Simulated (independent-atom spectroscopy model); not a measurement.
# Tl₂WCl₆: X-ray fluorescence

Material: Tl₂WCl₆, density 5.562 g/cm³ (from a DFT-relaxed cell). Calculated with the Sherman equation for a thick sample under monochromatic light: primary fluorescence only, ideal detector. Only a fixed set of main lines is modelled (Kα, Kβ; from Sc Lℓ, Lη, Lα, Lβ1-4,6,15, Lγ1-3; from Gd Mα and Mβ, which are rough), and Siegbahn partners within 80 eV are merged at their weighted mean. Lines under 1 keV or 0.3 % are left out.

Conditions: 40 keV photons, incidence 90°, take-off 30° from the surface.

```
energy (keV)  assignment  relative intensity  depth (μm)
       1.773     W Mα1,2                0.49        0.73
       2.270    Tl Mα1,2                 1.8        0.74
       2.362       Tl Mβ                 1.1        0.75
       7.387        W Lℓ                0.69         4.0
       8.391     W Lα1,2                20.1         5.5
       8.724        W Lη                0.42         6.1
       8.953       Tl Lℓ                 5.4         6.5
       9.525       W Lβ4                 4.3         7.5
       9.612       W Lβ6                0.31         7.7
       9.672       W Lβ1                20.0         7.8
       9.819       W Lβ3                 5.8         8.1
       9.960    W Lβ2,15                 5.4         8.4
      10.172      Tl Lα2                14.6         8.8
      10.268      Tl Lα1               100.0         6.9
      10.994       Tl Lη                 2.0         8.1
      11.285       W Lγ1                 4.1         8.7
      11.646     W Lγ2,3                 2.7         8.2
      11.812      Tl Lβ6                 1.8         8.5
      11.931      Tl Lβ4                12.4         8.7
      12.213      Tl Lβ1                77.7         8.5
      12.269   Tl Lβ2,15                26.7         8.6
      12.390      Tl Lβ3                14.0         8.9
      14.291      Tl Lγ1                15.2         8.3
      14.625      Tl Lγ2                 3.2         8.8
      14.738      Tl Lγ3                 3.2         7.4
```

The depth is the 1/e sampling depth of each line in this geometry.

No peak is listed for Cl: its lines are not excited, lie outside the range or fall under the cut.
